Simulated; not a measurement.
A starting guess for SiS$_{2}$:

```xyz
6
Lattice="5.3135 0.0000 0.0000 0.0000 5.3135 0.0000 0.0000 0.0000 3.4219" Properties=species:S:1:pos:R:3 pbc="T T T"
Si     0.0000     0.0000     0.0000
Si     2.6568     2.6568     1.7110
S      1.6204     1.6204     0.0000
S      4.2772     1.0363     1.7110
S      1.0363     4.2772     1.7110
S      3.6931     3.6931     0.0000
```

Task: What pressure and largest force component does the unnamed program at the PBE level (PAW) find here?

Result: 7.6 GPa and 0.17 eV/Å.

Task: Cell and atoms are relaxed under the start's symmetry. What changes?

Result: The volume grows by 12.6 % and the energy changes by -53 meV/atom; space group P4_2/mnm. Structure at the end of this first relaxation, on a coarse k-mesh:
```xyz
6
Lattice="5.7306 0.0000 0.0000 0.0000 5.7306 0.0000 0.0000 0.0000 3.3135" Properties=species:S:1:pos:R:3 pbc="T T T"
Si     0.0000     0.0000     0.0000
Si     2.8653     2.8653     1.6568
S      1.8018     1.8018     0.0000
S      4.6671     1.0635     1.6568
S      1.0635     4.6671     1.6568
S      3.9288     3.9288     0.0000
```

The cell is a constructed one: a structure type filled with these elements; neither database checked (COD, Materials Project) lists it. COD files the formula under space group No. 72, 122, so this cell is another polymorph or a model. Whether it is the stable phase at ambient conditions was not checked. The PBE relaxation kept the symmetry of its start; whether a distortion lowers the energy is not shown.

Potentials: the later of the program's two PAW sets.
